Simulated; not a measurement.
## fluorite-structured PaBr₂

Method: PBE+U (U_eff = 3 eV on Pa 5f), scalar-relativistic; collinear spin; PAW, 420 eV, Γ-centred 8×8×8 mesh, 0.05 eV Gaussian smearing; PAW files: the program's generated set soft_2.

```
Pa Br
1.0
     0.00000    3.66328    3.66328
     3.66328    0.00000    3.66328
     3.66328    3.66328    0.00000
Pa Br
1 2
Direct
  0.00000 0.00000 0.00000
  0.25000 0.25000 0.25000
  0.75000 0.75000 0.75000
```

The cell came from substitution into a structure type; whether the compound takes it is for experiment to say.

Magnetic state: ferromagnetic, site spin moments Pa 2.15 μB.

The cell is relaxed to zero pressure at this level.

The cell has space group Fm-3m (read at 0.01 Å). In it the stress is 0.17, -0.19, 0.17, 0.00, 0.00, 0.00 GPa, so the shape isn't fully relaxed, and the largest force component 0.000 eV/Å. Each change below starts from this cell, without further relaxation. Stress is in GPa, positive in compression, in the order xx, yy, zz, yz, xz, xy; energies are counted from the cell above and are free energies with the smearing's entropy, which match forces and stress in a metal.

Problem. What happens when atom 2 (Br) is moved by 0.05 Å along z?

Solution. The energy changes by 3.4 meV per cell, and the force on it along the shift is -0.137 eV/Å (−F/u = 2.74 eV/Å²). Stress: 0.18, -0.17, 0.20, 0.00, 0.00, -0.39.
```tsv
atom	Fx (eV/Å)	Fy	Fz
Pa1	0.000	0.000	0.069
Br2	0.000	0.000	-0.137
Br3	0.000	0.000	0.068
```
In a harmonic crystal the energy would rise by −½F·u = ½ × 2.74 × 0.05² eV = 3.4 meV, which matches.

Problem. What stress follows from an engineering strain of 3 % in yy, atoms carried along?

Solution. -0.81, -1.35, -0.81, 0.00, 0.00, 0.00 GPa; the energy changes by 14.5 meV per cell.
The change of the stress over the strain gives a clamped-atom stiffness of about 39 GPa for this component, a secant value that lies under the elastic constant in tension and over it in compression, by several per cent for each per cent of strain.
In a harmonic crystal the energy would rise by V(½Cε² − σ₀ε), with σ₀ the stress of the unstrained cell, = 14.1 meV, which matches.

Open d and f shells can converge to several self-consistent states; this is the one that the run reached. No spin–orbit coupling, a notable omission for heavy elements. The order of the orbitals lowers the symmetry, along an axis that is one of several equivalent ones. Site moments are of spin, integrated over atomic spheres. A U this large suits insulating oxides and halides; in metallic or weakly ionic compounds it tends to overlocalise the f shell and to swell the cell, often by several per cent. Moments, order and f weight that it makes in a metal aren't predictions.

Cost: 3 timed runs behind this (inputs of 3 atoms) took 23 to 39 s of wall time each, on 2 threads of Intel Xeon Platinum 8259CL (Skylake/Cascade Lake). Launch command: `dft run input.yaml --threads 2 --pin off --max-ram 3072MiB --backend cpu --events-out ev --progress --plain --runs-dir out`. The hosts were shared with other jobs. The program was a development build.
